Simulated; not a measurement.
## Y2Te: competing structures

Computed with an electronic-structure code, DFT PBE, scalar-relativistic, plane waves, PAW. Settings: cutoff 420 eV, Γ-centred meshes spaced at most about 0.3 Å⁻¹, and about 0.25 Å⁻¹ or finer for metals (2π included), Gaussian smearing. No spin polarisation.

Energies over the elements count from the elements' standard structures at the same level, with no fitted energy shifts.

These are static total energies at zero pressure. The comparison covers the computed candidates alone. Spin–orbit coupling, which can matter for Te, is left out. The reference form of Te is held partly by dispersion forces, which this level lacks.

Invented guesses were relaxed alike, and ends that match in structure were merged. ΔE counts from the first row. Coordination counts Te atoms around Y (those within 1.25 times the shortest such distance or 1.15 times the sum of covalent radii; a plus sign parts nearer from farther groups). The ends were matched against large subsets of the Crystallography Open Database and the Materials Project, so a missing match doesn't prove that a structure is unreported.

| # | reached from | type and space group | atoms | Å³/atom | coordination | ΔE (meV/atom) | gap on mesh (eV) | in databases |
| --- | --- | --- | --- | --- | --- | --- | --- | --- |
| 1 | CaC2 type (I4/mmm) | I4/mmm (No. 139) | 3 | 29.0 | Y 4+1 | 0 | 0.00 | no match |
| 2 | fluorite type (Fm-3m) | anti-fluorite, Fm-3m (No. 225) | 3 | 30.6 | Y 4 | 274 | 0.00 | no match |
| 3 | ordered superstructure of omega | P6/mmm (No. 191) | 3 | 28.8 | Y 6 | 811 | 0.00 | no match |

The lowest: Space group I4/mmm (No. 139), tetragonal, a = 3.877 Å, c = 11.572 Å. Around Y lie 4 Te at 3.28 Å, 5 Y at 3.51–3.60 Å, 4 Y at 3.88 Å and 1 Te at 3.99 Å; around Te lie 8 Y at 3.28 Å, 4 Te at 3.88 Å and 2 Y at 3.99 Å. Its energy over the elements is −0.80 eV/atom. It lies below the elements, which doesn't yet make it stable against other compounds or structures. An observed structure of this formula, if there is one, may be missing.

```yaml
crystal:
  lattice:
    - [-1.93872, 1.93872, 5.78594]
    - [1.93872, -1.93872, 5.78594]
    - [1.93872, 1.93872, -5.78594]
  atoms:
    - { symbol: Y, position: [0.65553, 0.65553, 0.00000] }
    - { symbol: Y, position: [0.34447, 0.34447, 0.00000] }
    - { symbol: Te, position: [0.00000, 0.00000, 0.00000] }
```

The second: Space group Fm-3m (No. 225), cubic, a = 7.159 Å. Y has 4 Te at 3.10 Å and 6 Y at 3.58 Å; around Te lie 8 Y at 3.10 Å. Counting Te atoms around Y, the first has Y 4+1 and the second has Y 4. Cells relaxed within their symmetry can be saddle points.

```cif
data_structure
_symmetry_space_group_name_H-M 'P 1'
_symmetry_Int_Tables_number 1
_cell_length_a 5.0623
_cell_length_b 5.0623
_cell_length_c 5.0623
_cell_angle_alpha 60.000
_cell_angle_beta 60.000
_cell_angle_gamma 60.000
_cell_volume 91.73
loop_
_atom_site_label
_atom_site_type_symbol
_atom_site_fract_x
_atom_site_fract_y
_atom_site_fract_z
_atom_site_occupancy
Y1 Y 0.25000 0.25000 0.25000 1
Y2 Y 0.75000 0.75000 0.75000 1
Te1 Te 0.00000 0.00000 0.00000 1
```

Some structure types and database cells were kept out of the candidates from the start, so a known form may be missing.
